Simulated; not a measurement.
How far is this Ge₄Pd from the hull?

Level of theory: DFT PBE, scalar-relativistic, plane waves, PAW. Settings: cutoff 420 eV, Γ-centred meshes spaced at most about 0.3 Å⁻¹, and about 0.25 Å⁻¹ or finer for metals (2π included), Gaussian smearing. No spin polarisation.

The zero of energy is the elements' standard structures at the same level; no fitted shifts are applied.

Temperature and zero-point effects are left out.

The competitors are the elements and 5 reference phases of this chemical system (from databases or known types: Ge8Pd21, GePd, GePd2, GePd3, GePd5), relaxed at the same level; other known phases may be missing.

The candidate was reached from: Co4H type (P-3m1).

Space group P-3m1 (No. 164). a = 3.304 Å, b = 3.304 Å, c = 9.730 Å, α = 90.00°, β = 90.00°, γ = 120.00°
| atom | site | symmetry | x | y | z |
| --- | --- | --- | --- | --- | --- |
| Ge | 2d | 3m. | 0.3333 | 0.6667 | 0.8170 |
| Ge | 2d | 3m. | 0.3333 | 0.6667 | 0.3978 |
| Pd | 1a | -3m. | 0.0000 | 0.0000 | 0.0000 |

The lowest competing mixture at this composition:

| phase | space group | source | share of atoms | ΔE_f (eV/atom) |
| --- | --- | --- | --- | --- |
| Ge | - | element | 0.6000 | -0.0032 |
| GePd | Pnma (No. 62) | Materials Project | 0.4000 | -0.456 |

The lowest database cell of Ge (-0.0032) lies slightly below the reference, hence the non-zero entry.

**Question.** What are the hull's energy here, the candidate's formation energy and its margin?

**Answer.** The hull lies at -0.184 eV/atom, the weighted sum of the last column. The candidate has 0.078 eV/atom, which is 0.26 eV/atom above it. The candidate matches no cell in the subsets of the Crystallography Open Database and the Materials Project at hand. The margin is far too high for a likely synthesis.
